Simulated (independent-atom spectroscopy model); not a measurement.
## X-ray reflectivity of Cr / Si

Model calculation of the specular X-ray reflectivity by Parratt recursion with Névot-Croce roughness and Henke factors; no beam divergence or background; θ is the grazing angle of incidence, not 2θ. Photon energy 8047.8 eV; layers from the top.

```csv
layer,density (g/cm³),thickness (nm),roughness of its top (nm)
Cr,7.12,6.13,0.85
Si,2.33,substrate,0.48
```

(θ (°), log₁₀ R): (0.100, -0.03), (0.150, -0.04), (0.200, -0.07), (0.250, -0.21), (0.300, -0.34), (0.350, -0.49), (0.400, -0.67), (0.450, -0.87), (0.500, -1.09), (0.550, -1.36), (0.600, -1.66), (0.650, -2.01), (0.700, -2.46), (0.750, -3.07), (0.800, -4.11), (0.850, -3.87), (0.900, -3.36), (0.950, -3.15), (1.000, -3.07), (1.050, -3.08), (1.100, -3.14), (1.150, -3.25), (1.200, -3.40), (1.250, -3.59), (1.300, -3.84), (1.350, -4.15), (1.400, -4.53), (1.450, -4.95), (1.500, -5.12), (1.550, -4.95), (1.600, -4.79), (1.650, -4.69), (1.700, -4.66), (1.750, -4.68), (1.800, -4.74), (1.850, -4.83), (1.900, -4.95), (1.950, -5.10), (2.000, -5.26), (2.050, -5.43), (2.100, -5.58), (2.150, -5.70), (2.200, -5.79), (2.250, -5.84), (2.300, -5.88), (2.350, -5.92), (2.400, -5.97), (2.450, -6.03), (2.500, -6.10), (2.550, -6.19)

The reflectivity stays below one half from 0.3° on. Away from its ends the grid shows 2 minima deeper than 0.02 in log₁₀ R, and log₁₀ R is -6.2 at 2.55°.
